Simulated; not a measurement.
WO$_{2}$ (rutile)

```yaml
crystal:
  lattice:
    - [4.95494, 0.00000, 0.00000]
    - [0.00000, 4.95494, 0.00000]
    - [0.00000, 0.00000, 2.67096]
  atoms:
    - { symbol: W, position: [0.00000, 0.00000, 0.00000] }
    - { symbol: W, position: [0.50000, 0.50000, 0.50000] }
    - { symbol: O, position: [0.78024, 0.78024, 0.50000] }
    - { symbol: O, position: [0.21976, 0.21976, 0.50000] }
    - { symbol: O, position: [0.71976, 0.28024, 0.00000] }
    - { symbol: O, position: [0.28024, 0.71976, 0.00000] }
```

This relaxed cell (volume V₀) is scaled evenly in all directions, its shape held. The atoms relax within the cell's symmetry.

Computed with PBEsol (plane waves to 420 eV, PAW, scalar-relativistic). k mesh 10×10×17 (Γ-centred), Fermi-Dirac smearing 0.05 eV. E stands for the smeared free energy. Compression counts positive. With the shape held, the modulus is that of even scaling; a crystal free to change shape is softer. Spin-orbit coupling is left out, though W is heavy. The relaxation of WO2 began in P2_1/c and ended in this group. This is the undistorted rutile structure, held by symmetry; WO2 at ambient conditions is a monoclinic distortion of it (space group No. 14) with paired W atoms, which isn't computed here. WO2 is run without spin polarisation and with no Hubbard U. WO2 was relaxed with its symmetry unable to fall. The zero of ΔE is the relaxed starting cell. The last digit holds for this mesh only.

```tsv
V (Å³/atom)	ΔE (meV/atom)
9.836	withheld
10.110	69.5
10.383	29.4
10.656	7.0
10.929	0.0
11.203	6.4
11.476	24.4
11.749	52.6
12.022	89.5
```

Task: Fit a third-order Birch-Murnaghan form (E₀, V₀, B₀, B₀′ free) to the given rows and predict ΔE at V = 9.836.

Result: Least squares on the 8 given rows: ΔE = E₀ + (9V₀B₀/16)·y²·[2 + (B₀′ − 4)y], y = (V₀/V)^(2/3) − 1, with V₀ = 10.929 Å³/atom, B₀ = 313.6 GPa (160.2 GPa = 1 eV/Å³; the term in eV is multiplied by 1000), B₀′ = 4.59, E₀ = -0.01 meV/atom; root-mean-square residual 0.04 meV/atom. At 9.836 the fit gives 130.2 meV/atom; the calculation gives 129.9 meV/atom, so the extrapolation is off by 0.3 (+0.2 %). For the pressure the fit gives 42.1 GPa against the computed 41.9 GPa.

(Under strain, the slope of the energy per volume gives the stress and its curvature an elastic modulus.)
